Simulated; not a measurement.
# Property card for GaP

GaP:
```
CELL_PARAMETERS angstrom
      3.83294     0.00000     0.00000
     -1.91647     3.31942     0.00000
      0.00000     0.00000     6.31849
ATOMIC_POSITIONS crystal
  Ga 0.66667 0.33333 0.50006
  Ga 0.33333 0.66667 0.00006
  P  0.66667 0.33333 0.87394
  P  0.33333 0.66667 0.37394
```

Space group P6_3mc (No. 186), wurtzite; conventional cell a = b = 3.8329 Å, c = 6.3185 Å, α = β = 90.00°, γ = 120.00°.

Method: PBEsol in a plane-wave PAW code. The cell and atoms are relaxed at this level. Other levels are named where they apply.

### Cell and energy

| Quantity | Value |
|---|---|
| Volume per atom | 20.10 Å³ |
| Density | 4.16 g/cm³ |
| Formation energy from the elements (no fitted shifts) | -401 meV/atom |

### Electronic structure

| Quantity | Value |
|---|---|
| Band gap | 1.29 eV (direct) |
| Valence-band maximum | at Γ |
| Conduction-band minimum | at Γ |
| Electron effective mass | 0.12, 0.12, 1.2 mₑ (principal values) |
| Electron effective mass with spin–orbit coupling | 0.12, 0.12, 1.2 mₑ (principal values) |
| Hole effective mass, band 1 of 2 at the edge | 0.94 along x, 0.89 along z (mₑ) |
| Hole effective mass, band 2 of 2 at the edge | 0.10 along x, 0.89 along z (mₑ) |
| Hole effective mass with spin–orbit coupling | 0.20, 0.20, 0.90 mₑ (principal values) |
| HSE06 gap on the PBEsol cell | 2.19 eV |
| Gap with spin–orbit coupling | 1.26 eV |

### Mechanics

| Property | Result |
|---|---|
| Bulk modulus (Birch–Murnaghan fit) | 84.5 GPa |
| Pressure derivative B′ | 4.4 |
| Elastic constants (relaxed ions, GPa) | C11 = 161, C12 = 53.8, C13 = 36.0, C33 = 189, C44 = 42.6 |
| Mechanical stability | stable (all eigenvalues of C positive) |
| Hill bulk and shear moduli | 84.8 and 52.4 GPa |
| Young's modulus | 130 GPa |
| Poisson's ratio | 0.24 |
| Debye temperature from the elastic constants | 431 K |
| Piezoelectric stress constants (proper, relaxed ions, C/m²) | e33 = -0.18 |

### Dielectric response

| Property | Result |
|---|---|
| Electronic dielectric constant ε∞ (DFPT) | 10.2 (xx = yy), 10.7 (zz) |
| Born charges (a third of the trace) | Ga +2.05, P -2.05 e |
| Largest static χ(2) component | 150 pm/V |

The workflow started from a Materials Project entry (that database holds measured and hypothetical structures alike); the Crystallography Open Database copy checked does not list it. It is not the phase usual at ambient conditions (space group No. 216). The PBEsol relaxation kept the symmetry of its start; its stability against distortions is not shown here. Signs of piezoelectric constants follow the polarity of the cell as given. The references are the lowest solids computed at this level, not always the standard phases. Scalar-relativistic: spin–orbit coupling is off unless named, which matters more the heavier the elements.

Potentials: the later of the program's two PAW sets.
